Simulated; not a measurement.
TiAs4Si2:
```xyz
7
Lattice="3.7006 0.0000 0.0000 -1.8503 3.2048 0.0000 0.0000 0.0000 46.0000" Properties=species:S:1:pos:R:3 pbc="T T F"
As     0.0000     2.1366    18.1211
Si     1.8503     1.0683    19.2028
As     1.8503     1.0683    21.5382
Ti     0.0000     0.0000    23.0000
As     0.0000     2.1366    24.4618
Si     0.0000     2.1366    26.7972
As     1.8503     1.0683    27.8789
```
The layer is periodic in x and y and isolated along z.

Relaxed with PBE.

Task: Tabulate the total density of states from PBE (plane waves, PAW).

Result: States/eV per cell of 7 atoms, means over 0.25 eV bins, energy of the bin centre from the Fermi level.

```
E (eV)  total
------  -----
-7.85    4.24
-7.60    2.05
-7.35    1.48
-7.10    1.27
-6.85    1.22
-6.60    2.96
-6.35    0.45
-6.10    0.47
-5.85    0.55
-5.60    1.30
-5.35    0.00
-5.10    0.68
-4.85    2.90
-4.60    3.13
-4.35    4.84
-4.10    4.42
-3.85    3.25
-3.60    4.67
-3.35    3.97
-3.10    4.53
-2.85    5.24
-2.60    4.52
-2.35    3.81
-2.10    5.83
-1.85    5.88
-1.60    9.28
-1.35    5.50
-1.10    2.21
-0.85    1.32
-0.60    1.76
-0.35    0.92
-0.10    1.52
0.15     2.18
0.40     4.38
0.65     1.00
0.90     0.85
1.15     4.58
1.40    11.91
1.65     3.79
1.90     5.15
2.15     5.60
2.40     5.19
2.65     4.85
2.90     6.68
3.15     3.43
3.40     3.47
3.65     3.80
3.90     4.68
4.15     4.12
4.40     5.47
```

Space group P-3m1 (MA2Z4 (octahedral core, outer Z over the far inner Z)-type). The layer was typed in or built on a layer type; whether it exists free-standing was not checked. Symmetry was held in the PBE relaxation; whether a distortion lowers the energy is not shown. No spin polarisation was allowed. Scalar-relativistic: spin–orbit coupling is off unless named, which matters more the heavier the elements.

Potentials: the later of the program's two PAW sets.
